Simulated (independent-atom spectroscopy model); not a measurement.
# TbAg₂: ion backscattering

Material: TbAg₂, density 9.778 g/cm³ (from a cell in the Crystallography Open Database). Simulated ion backscattering from a thin film (Rutherford cross sections with L'Ecuyer screening, mean atomic weights, no energy loss or resonances); ideal resolution, and atoms about as light as the ion give no peak.

Conditions: 2 MeV ⁴He ions, scattering angle 160°.

```
energy (keV)  assignment  relative intensity  kinematic factor  cross section (b/sr)
        1732          Ag               100.0            0.8659                  3.01
        1814          Tb                95.3            0.9069                  5.74
```
